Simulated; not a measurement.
A plane-wave DFT run (scalar-relativistic PAW potentials unless the input names others): input and command.

```yaml
crystal:
  lattice:
    - [4.3358432846, 0.0, 0.0]
    - [-2.1679216423, 3.7549504313, 0.0]
    - [0.0, 0.0, 5.7539787458]
  atoms:
    - { symbol: Cs, position: [0.0, 0.0, 0.0] }
    - { symbol: Pt, position: [0.3333333333, 0.6666666667, 0.5] }
    - { symbol: Pt, position: [0.6666666667, 0.3333333333, 0.5] }
basis:
  ecutwfc: 420
kpoints:
  mp_grid: { grid: [12, 12, 8] }
hamiltonian:
  xc: pbe
scf:
  occupations: { method: gaussian, width: 0.1 }
  max_iter: 2
output:
  forces: true
  eigenvalues: true
  stress: true
relax:
  adjacent_minimum: "off"
  f_tol: 0.01
  max_steps: 80
  cell: { stress_tol: 0.05 }
```

```bash
dft run input.yaml --threads 1 --pin off --max-ram 2560MiB --backend cpu --events-out ev --progress --plain --runs-dir out
```

Abridged log:
```
Basis set: ecut = 420 eV, 1825 PW (Γ), exchange–correlation on 60×60×80 points (8 copies of the dense FFT grid, shifted against one another)
Bands: 27, of which v1, the nominal top of the filled ones, is band 23 counted from 1 (22 counted from 0)
Symmetry: 24 space group operations
k-points: 95 of 1152
SCF iter   1: F=—  HF=-30716.462882 eV  |F-HF|=—  |Δ(HF+E_count)|=         —  Δρ=1.42e-2  dr2=1.08e-1  ethr=1.77e-3  ⟨swp⟩=4.2  Hψ=24310  notcnv=0
SCF iter   2: F=—  HF=-30716.461282 eV  |F-HF|=—  |Δ(HF+E_count)|=   1.60e-3  Δρ=1.61e-2  dr2=9.87e-2  ethr=2.39e-4  ⟨swp⟩=3.4  Hψ=16408  notcnv=0
```

**Question.** Find the fault.

**Answer.** The fault is too few SCF iterations (scf.max_iter: not typed → 2, the first being the value of the sound run). Setting it back cures it. The log, from which this was withheld above, says: «Error: did not converge after 2 iterations: dr2 = 9.87e-2 (threshold 1.00e-7), under the density mixer `msr1`, which `scf.mixing.algorithm: auto` chose by the deck's other keys (type `scf.mixing.algorithm: msr1` to keep it); raise `scf.max_iter`, which need not help a stalled SCF, or adjust the mixing (`scf.mixing`) or, under a smearing, its width (`scf.occupations.width` …» The run stopped without converging. A reference run from the same start on usual settings converged, and the end of its own relaxation has pressure 0.00 GPa, largest force 0.000 eV/Å, no gap on the mesh.

It took 3.9 s on 1 thread of Intel(R) Xeon(R) 6975P-C (Granite Rapids), with other jobs on the host, peak memory 0.49 GiB.